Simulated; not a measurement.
The relaxed structure here is a generated cell of Cr: the first start was made by placing the elements on the sites of a structure type, and the end was not matched to a known phase here, so it may be hypothetical. Known forms of Cr include space group No. 229.

One stationary structure of Cr. Space group Cmmm (No. 65). Computed with PBE (plane waves to 420 eV, PAW, scalar-relativistic).

```xyz
1
Lattice="1.2032 -2.2773 0.0000 1.2032 2.2773 0.0000 0.0000 0.0000 2.2478" Properties=species:S:1:pos:R:3 pbc="T T T"
Cr     1.2032     0.0000     0.0000
```

For Cr, the volume per atom is 12.32 Å³ and the band gap is no gap (metallic). The density of states at the Fermi level comes out as about 1.3 states/eV/atom (0.05 eV Fermi–Dirac broadening, 22×22×20 k-mesh) and the shortest distances is Cr–Cr 2.25 Å. The k-mesh is 22×22×20.

No spin polarisation in the result. A magnetic state may lie lower.

The run could not lose the symmetry of its start, so the end can be a saddle point.

It was reached from a disturbed copy of a Pm-3m (No. 221) cell (simple cubic type), against which it lies -0.28 eV/atom.
